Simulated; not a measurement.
# Which starts lead to the lowest Mg2BeS5 cell?

Computed with DFT PBE, scalar-relativistic, plane waves, PAW. The screen uses 420 eV, coarse Γ-centred meshes (up to 0.6 Å⁻¹ on the start cell), Gaussian smearing of 0.2 eV, tolerances of 0.08 eV/Å and 0.8 GPa and 16 steps at most, with the symmetry of each start kept. No spin polarisation. Energies are free energies per atom, good to about 0.1 eV/atom between metallic cells, end volumes are rough, and groups of ends are read at 0.1 Å.

The candidates are structure types from databases with the species swapped, cells proposed by chemical analogy and random cells on Wyckoff sites, with guessed sizes.

```csv
#,made from,sites,V start (Å³/atom)
1,random sites (C2/m),"Mg 4h; Be 2c; S 4e, 4i, 2a",22.0
2,random sites (F-43m),"Mg 4b, 4c; Be 4a; S 16e, 4d",24.6
3,proposed by analogy (I4/mmm),"Mg 4e; Be 2a; S 4e, 4e, 2b",19.0
4,Rb2MnF5 cell (P4/mmm),"Mg 2e; Be 1a; S 1b, 4j",19.0
5,proposed by analogy (P4/mmm),"Mg 2e; Be 1a; S 4j, 1b",19.0
6,proposed by analogy (Cmcm),"Mg 8f; Be 4c; S 8f, 8f, 4c",19.0
7,random sites (Cmmm),"Mg 4j; Be 2a; S 4i, 4i, 2c",23.2
8,random sites (I4/mmm),"Mg 4d; Be 2b; S 4e, 4c, 2a",23.8
9,Bi2CO5 cell (Fmm2),"Mg 8c; Be 4a; S 4a, 8c, 8b",17.5
10,random sites (P6mm),"Mg 2b; Be 1a; S 2b, 3c",19.1
11,random sites (P4/mmm),"Mg 2g; Be 1d; S 2e, 2f, 1c",23.1
12,random sites (P6mm),"Mg 1a, 1a; Be 1a; S 2b, 3c",19.8
13,random sites (Amm2),"Mg 2a, 2a; Be 2b; S 4c, 4e, 2b",22.3
14,random sites (P4/mmm),"Mg 2g; Be 1a; S 4k, 1b",19.2
15,random sites (P4mm),"Mg 2c; Be 1b; S 4e, 1b",22.4
16,random sites (P-3m1),"Mg 2d; Be 1b; S 2d, 2d, 1a",22.2
17,random sites (Pmm2),"Mg 2g; Be 1c; S 2g, 2g, 1a",24.3
18,Al5CuW2 cell (P4/mmm),"Mg 1a, 1d; Be 1b; S 4i, 1c",18.7
19,random sites (Amm2),"Mg 4e; Be 2a; S 8f, 2b",19.8
20,random sites (P4/mmm),"Mg 1d, 1a; Be 1c; S 4o, 1b",20.5
21,LuAl2Pd5 cell (I4/mmm),"Mg 4e; Be 2a; S 8g, 2b",19.5
22,random sites (P6/mmm),"Mg 2d; Be 1a; S 3g, 2c",19.6
23,random sites (P-4m2),"Mg 2e; Be 1c; S 2g, 1d, 1b, 1a",21.5
24,random sites (P6/mmm),"Mg 2c; Be 1b; S 3f, 2e",24.2
25,random sites (F-43m),"Mg 4c, 4a; Be 4d; S 16e, 4b",23.8
26,proposed by analogy (P3m1),"Mg 1a, 1b; Be 1a; S 1a, 1a, 1b, 1c, 1c",19.0
27,K5CuSb2 cell (R-3m),"Mg 6c; Be 3a; S 3b, 6c, 6c",22.5
28,random sites (I4/mmm),"Mg 4d; Be 2a; S 8g, 2b",20.5
```

Question: What does the screen give?

Answer: The lowest end, though stopped early, has space group I4/mmm (No. 139) and 16.5 Å³/atom; only candidate 8 reaches it. The lowest start before relaxing, candidate 26, ends close behind. 3 other ends lie within 0.1 eV/atom of it, so the top isn't resolved yet.

| # | E start (eV/atom) | E end (eV/atom) | end group | V end (Å³/atom) | finished | same end as |
| --- | --- | --- | --- | --- | --- | --- |
| 8 | 1.82 | 0.00 | I4/mmm | 16.5 | stopped early | - |
| 9 | 1.97 | 0.04 | Fmm2 | 16.8 | stopped early | - |
| 26 | 0.32 | 0.09 | P3m1 | 19.7 | yes | - |
| 6 | 0.56 | 0.09 | Cmcm | 21.2 | stopped early | - |
| 19 | 1.45 | 0.17 | Cmmm | 23.6 | yes | - |
| 27 | 1.41 | 0.20 | R-3m | 16.7 | stopped early | - |
| 13 | 3.87 | 0.21 | Amm2 | 23.8 | stopped early | - |
| 11 | 0.47 | 0.25 | P4/mmm | 17.1 | yes | - |
| 3 | 0.55 | 0.27 | I4/mmm | 18.2 | yes | - |
| 17 | 3.21 | 0.37 | Pmm2 | 24.9 | stopped early | - |
| 15 | 5.88 | 0.41 | P4mm | 19.3 | stopped early | - |
| 4 | 0.88 | 0.46 | P4/mmm | 17.7 | yes | - |
| 5 | 0.74 | 0.47 | P4/mmm | 17.8 | yes | 4 |
| 7 | 1.19 | 0.50 | Cmmm | 25.9 | stopped early | - |
| 18 | 0.92 | 0.51 | P4/mmm | 20.0 | yes | - |
| 16 | 1.17 | 0.58 | P-3m1 | 18.6 | yes | - |
| 1 | 3.50 | 0.63 | C2/m | 19.0 | stopped early | - |
| 21 | 0.92 | 0.73 | I4/mmm | 16.1 | yes | - |
| 23 | 2.49 | 0.84 | P-4m2 | 23.0 | yes | - |
| 24 | 2.42 | 0.85 | P6/mmm | 38.9 | yes | - |
| 10 | 2.63 | 0.95 | P6mm | 25.1 | yes | - |
| 28 | 5.93 | 1.04 | I4/mmm | 20.1 | stopped early | - |
| 20 | 3.87 | 1.12 | P4/mmm | 29.1 | yes | - |
| 2 | 1.43 | 1.15 | F-43m | 27.7 | yes | - |
| 25 | 1.36 | 1.15 | F-43m | 28.1 | yes | 2 |
| 14 | 6.05 | 1.22 | P4/mmm | 51.2 | yes | - |
| 22 | 3.27 | 1.31 | P6/mmm | 35.0 | yes | - |
| 12 | 2.33 | 1.48 | P6mm | 28.6 | yes | - |

Energies count from the lowest end; groups are read at 0.1 Å. Cells stopped early, at the step cap or the time limit, are upper bounds. Ends are matched loosely, so a merged end can be a slightly distorted copy, and ends listed apart can be strained forms of one structure.

The runs shown took about 20 CPU minutes on Intel(R) Xeon(R) 6975P-C (Granite Rapids), a shared host. Some candidate types were left out of the draw beforehand, so a known form may be missing.
